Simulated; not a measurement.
GeBCN in space group R3m (No. 160; B on 3a, N on 3a, Ge on 3a, C on 3a), DFT-PBE with PAW potentials. The conduction-band minimum lies at F, with 3 equivalent valleys. Second derivatives d²E/dk² of the lowest band at one valley (eV·Å²), along Cartesian directions:

| direction | d²E/dk² |
|---|---|
| [100] | 21.34 |
| [010] | 22.07 |
| [001] | 24.76 |
| [110] | 21.07 |
| [101] | 17.44 |
| [011] | 20.18 |

Task: Find the principal effective masses, the density-of-states mass and the conductivity mass.

Result: Off-diagonal terms follow from H_xy = H[110] − (H_xx + H_yy)/2, and m*/mₑ = 7.620 eV·Å² over each eigenvalue: 0.26, 0.34, 0.47. One valley's DOS mass (m₁m₂m₃)^(1/3) = 0.35, conductivity mass 3/(Σ 1/mᵢ) = 0.34 mₑ.

Task: What effective density of states Nc follows at 300 K for parabolic valleys?

Result: Nc = 2.509e19 × 3 × (0.35)^(3/2) ≈ 1.6e19 cm⁻³.

The start of the workflow was typed in or built on a structure type; neither database checked (COD, Materials Project) lists it. Whether it is the stable phase at ambient conditions was not checked. The PBE relaxation kept the symmetry of its start; whether a distortion lowers the energy is not shown. Its formation energy is positive at this level, so the cell may be metastable or incomplete. Scalar-relativistic: spin–orbit coupling is off unless named, which matters more the heavier the elements.

Potentials: the earlier of the program's two PAW sets.

Edges and masses are those of Kohn–Sham bands, whose gap is no quasiparticle gap.
